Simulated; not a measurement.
The relaxed structure here is a generated cell of TaAs: the first start was made by placing the elements on the sites of a structure type, and the end was not matched to a known phase here, so it may be hypothetical. Known forms of TaAs include space group No. 109.

One stationary structure of TaAs. Computed with PBEsol (plane waves to 420 eV, PAW, scalar-relativistic).

```
CELL_PARAMETERS angstrom
     -1.81326     1.81326     5.17732
      1.81326    -1.81326     5.17732
      1.81326     1.81326    -5.17732
ATOMIC_POSITIONS crystal
  Ta 0.75000 0.25000 0.50000
  Ta 0.00000 0.00000 0.00000
  As 0.50000 0.50000 0.00000
  As 0.25000 0.75000 0.50000
```

Problem. Determine the symmetry and give the standard cell with its independent sites.

Solution. Space group I4₁/amd, origin choice 1 (No. 141); a = 3.6265 Å, b = 3.6265 Å, c = 10.3546 Å, α = 90.00°, β = 90.00°, γ = 90.00°

| atom | site | symmetry | x | y | z |
|---|---|---|---|---|---|
| Ta | 4a | -4m2 | 0.0000 | 0.0000 | 0.0000 |
| As | 4b | -4m2 | 0.0000 | 0.0000 | 0.5000 |

This is the AFLOW prototype AB_tI8_141_a_b ("40", as in NbP).

Problem. Give the shortest distances between elements (the closest pairs, up to four, under 3.6 Å).

Solution. As–Ta 2.56 Å; Ta–Ta 3.16 Å; As–As 3.16 Å.

```yaml
volume_per_atom: 17.02 Å³
band_gap: zero (metallic)
Density of states at the Fermi level: about 0.89 states/eV/atom (0.05 eV Fermi–Dirac broadening, 18×18×18 k-mesh)
```

No spin polarisation in the result.

The run could not lose the symmetry of its start: the end is stationary, and may be a saddle point rather than a minimum.

All atoms sit on sites fixed by symmetry, so only the cell could relax.
